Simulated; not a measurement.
NaNbO3 (space group P4/mbm)

```
CELL_PARAMETERS angstrom
      5.47795     0.00000     0.00000
      0.00000     5.47795     0.00000
      0.00000     0.00000     3.96065
ATOMIC_POSITIONS crystal
  Na 0.00000 0.50000 0.50000
  Na 0.50000 0.00000 0.50000
  Nb 0.50000 0.50000 0.00000
  Nb 0.00000 0.00000 0.00000
  O  0.80346 0.69654 0.00000
  O  0.19654 0.30346 0.00000
  O  0.30346 0.80346 0.00000
  O  0.69654 0.19654 0.00000
  O  0.00000 0.00000 0.50000
  O  0.50000 0.50000 0.50000
```

The slice is a (010) plane (indices of the conventional cell) through the point (0.500, 0.500, 0.500) (fractional), spanned by u = [001] and v = [100] in vectors of this cell: u (3.96 Å) and v (5.48 Å, at 90° to u). It covers one period; positions are fractions (u, v).

Method: r2SCAN (plane waves to 500 eV, PAW, scalar-relativistic). k mesh 6×6×8. Near the nuclei the fields are pseudised (PAW); where an atom keeps semicore shells as valence, they peak there. NaNbO3 is run without spin polarisation. NaNbO3 was relaxed with its symmetry unable to fall. This is one of several known forms of NaNbO3; the measured ambient cells at hand have space group No. 57.

Around which element is the density of the lowest conduction band (whole band as if filled, smooth part) largest on this plane?

Nb. Mean over a disc round each atom, of radius 0.45 times the shortest bond: Nb 0.092, O 0.009, Na 0.000 e/Å³.

Around which element is the density of the highest valence band (whole band, smooth part) largest on this plane?

O. Mean over a disc round each atom, of radius 0.45 times the shortest bond: O 0.049, Nb 0.002, Na 0.000 e/Å³.

What is the valence density on the shortest Nb–O line in this plane (1.98 Å), at its minimum between the atoms?

0.91 e/Å³.

Sketch the density of the lowest conduction band (whole band as if filled, smooth part) on this plane as a map.


```
v \ u   0.00   0.14   0.29   0.43   0.57   0.71   0.86
-----  -----  -----  -----  -----  -----  -----  -----
0.90   0.023  0.008  0.058  0.176  0.176  0.058  0.008
0.75   0.001  0.002  0.009  0.017  0.017  0.009  0.002
0.60   0.000  0.000  0.001  0.002  0.002  0.001  0.000
0.45   0.000  0.000  0.000  0.001  0.001  0.000  0.000
0.30   0.000  0.001  0.004  0.006  0.006  0.004  0.001
0.15   0.007  0.006  0.043  0.131  0.131  0.043  0.006
0.00   0.001  0.001  0.001  0.001  0.001  0.001  0.001
```

Values: density of the lowest conduction band (whole band as if filled, smooth part) in e/Å³.
